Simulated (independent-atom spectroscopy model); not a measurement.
Simulated ion backscattering from a thin film (Rutherford cross sections with L'Ecuyer screening, mean atomic weights, no energy loss or resonances); ideal resolution, and atoms about as light as the ion give no peak. Conditions: 0.2 MeV ¹H ions, scattering angle 170°.

Q: Which composition gives this spectrum?

```
energy (keV)  relative intensity
       143.3                 1.7
       185.2               100.0
       191.8                13.7
```

In this model the signal per atom, relative to the largest, is 0.0208 for the peak at 143.3, 0.333 for the peak at 185.2, 1.00 for the peak at 191.8.

A. Cr₁₂MoC₆
B. Cr₁₀MoC₃
C. Cr₂₁Mo₂C₆
D. Cr₂₂MoC₆

A: D. Assignments: 143.3 C, 185.2 Cr, 191.8 Mo. Intensity over signal per atom gives C 1.7/0.0208 ≈ 82, Cr 100.0/0.333 ≈ 300, Mo 13.7/1.00 ≈ 14, in the ratio 6 : 22 : 1.
